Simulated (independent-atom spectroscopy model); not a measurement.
# ScB₂Os: electron backscattering and penetration

Material: ScB₂Os, density 9.427 g/cm³ (from a DFT-relaxed cell). Monte Carlo simulation with 6000 electron tracks, free-atom Dirac elastic cross sections and the Joy-Luo stopping power; no straggling, secondaries or channelling.

Input settings:

```yaml
task: "sem"
elements: ["Sc", "B", "Os"]
counts: [1, 2, 1]
density: 9.427   # g/cm^3
beam_energy: [5, 20, 50]   # keV
tilt: 0   # deg
```

Beam tilt 0° from the normal.

| beam (keV) | backscatter coefficient | mean exit energy / beam energy | depth holding 99 % of tracks (nm) | median deposition depth (nm) | radius holding 90 % of exits (nm) |
| --- | --- | --- | --- | --- | --- |
| 5 | 0.37 | 0.72 | 120 | 36 | 61 |
| 20 | 0.41 | 0.75 | 1000 | 310 | 540 |
| 50 | 0.42 | 0.75 | 4500 | 1300 | 2400 |

Run: 2.0 s of CPU time on 1 thread of Intel(R) Xeon(R) Processor @ 2.60GHz (shared host), peak memory 0.87 GiB.
